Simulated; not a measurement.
MoRu (rock salt, Fm-3m), the unnamed program at the PBEsol level (PAW), all energies at zero smearing, with the estimated change up to a 700 eV cutoff added, with one set of potentials and settings (totals compare only within such a set). Cell of 2 atoms (1 Ru, 1 Mo): -10712.157 eV.

```tsv
element	reference phase	E (eV/atom)
Ru	P6_3/mmc, 2 atoms in the cell	-5816.5470
Mo	Im-3m, 1 atoms in the cell	-4897.5018
```

Formation energy per atom, worked out: (-10712.157 − 1×(-5816.5470) − 1×(-4897.5018))/2 = 0.946 eV/atom (91 kJ per mol of atoms), at 0 K, without zero-point energy or fitted corrections.

The start of the workflow was typed in or built on a structure type; neither database checked (COD, Materials Project) lists it. Its standing as an ambient phase is unchecked. The cell was relaxed with PBEsol under the symmetry of its start. At this level the phase is mechanically unstable. The run is not spin-polarised. Its formation energy is positive at this level, so the cell may be metastable or incomplete. The references are the lowest solids computed at this level, not always the standard phases.

Potentials: the earlier of the program's two PAW sets. The files were generated under PBE; for other functionals the program regenerates the frozen cores, and for LDA and PBEsol the local potential too.
